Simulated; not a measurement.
## AuCl: how the result moves with the method

The cell: AuCl in a typed cell, space group R3m, 2 atoms, 20.80 Å³ an atom.

```
CELL_PARAMETERS angstrom
0.00000 2.75000 2.75000
2.75000 0.00000 2.75000
2.75000 2.75000 0.00000
ATOMIC_POSITIONS crystal
Au 0.00000 0.00000 0.00000
Cl 0.22044 0.22044 0.22044
```

Calculated by all-electron full-potential LAPW: PBE, scalar-relativistic, point nuclei, basis target 0.25 meV an atom. Sampling: 3×3×3 Γ-centred k-points, Fermi–Dirac smearing of 0.05 eV. No spin polarisation. This is a sparse mesh, and the values belong to it. Sphere radii are typed in some runs and not in others. Atoms are numbered as listed.

Question: Predict forces, stress and pressure.

Answer: 
Forces in eV/Å:
```
Au1 -1.692 -1.692 -1.692
Cl2  1.692  1.692  1.692
```

Pressure 25.69 GPa; stress xx yy zz yz xz xy (GPa, compression positive): 25.69 25.69 25.69 11.25 11.25 11.25.

Question: Against the first run, what changes with Dirac core shells (Au 2p 3d 3p) and a basis target of 0.025 meV?

Answer: The pressure goes from 25.69 to 25.74 GPa (+0.052), and the forces change by 0.006 eV/Å (r.m.s. over the atoms).

Time and hardware: of two timed runs behind this (PBE single point; inputs of 2 atoms), the shorter took 8 s of wall time and the longer 27 s, on one thread (processor not recorded). Launch command: `dft run in.yaml --backend cpu --pin off --plain --threads 1 --events-out e.ndjson --runs-dir o`. The hosts were shared with other jobs. The program was a development build.
